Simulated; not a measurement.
Mg$_{2}$Si (antifluorite type, space group Fm-3m) is sheared across one {100} plane: the third cell vector gains the shift, so faults repeat every 9.5 Å. The cut lies between planes 1.59 Å apart; the cell height is held.

```
CELL_PARAMETERS angstrom
      4.50033     0.00000     0.00000
      0.00000     4.50033     0.00000
      2.25016     2.25016     9.54664
ATOMIC_POSITIONS crystal
  Si 0.00000 0.00000 0.91667
  Si 0.33333 0.33333 0.25000
  Si 0.66667 0.66667 0.58333
  Mg 0.91667 0.41667 0.08333
  Mg 0.25000 0.75000 0.41667
  Mg 0.58333 0.08333 0.75000
  Mg 0.41667 0.91667 0.08333
  Mg 0.75000 0.25000 0.41667
  Mg 0.08333 0.58333 0.75000
```

In-plane vectors a = (4.500, 0.000) Å, b = (0.000, 4.500) Å, area 20.25 Å². The shift is s times the vector a + b (length 6.364 Å), so s = 1 restores the start. Atoms relax along the normal only. γ = [E(shift) − E(0)] / area.

Method: PBE (plane waves to 420 eV, PAW, scalar-relativistic). k mesh 6×6×6 (Γ-centred), Fermi-Dirac smearing 0.05 eV. Energies are extrapolated to zero smearing. As the smearing reaches across the gap at some points, the k mesh leaves noise in γ, roughly 0.02 J/m² as judged from a few cases. Faults lie only 9.5 Å apart, and holding the cell height raises γ above its relaxed value. Mg2Si was relaxed with its symmetry unable to fall. The PAW data are the program's earlier set. The zero of γ is zero shift. The last digit holds for this mesh only.

| s | γ (J/m²) |
|---|---|
| 0.000 | 0.00 |
| 0.083 | 0.25 |
| 0.167 | 0.66 |
| 0.250 | withheld |
| 0.333 | 1.04 |
| 0.417 | 0.99 |
| 0.500 | 0.91 |
| 0.583 | 0.99 |
| 0.667 | 1.04 |
| 0.750 | withheld |
| 0.833 | 0.66 |
| 0.917 | 0.25 |

### Question
Fit a Fourier form (three harmonics of 1 − cos and sin) to the given rows and predict γ at s = 0.750.

### Answer
Least squares on the 10 given rows: γ = (0.435)·[1 − cos(2πs)] + (0.261)·[1 − cos(4πs)] + (0.031)·[1 − cos(6πs)], in J/m²; root-mean-square residual 0.018 J/m². At 0.750 the fit gives 0.99 J/m²; the calculation gives 0.94 J/m², so the interpolation is off by 0.05 (+5.3 %). 

(The slope of γ gives the shear force per area between the displaced halves; near zero shift its curvature is an elastic stiffness.)
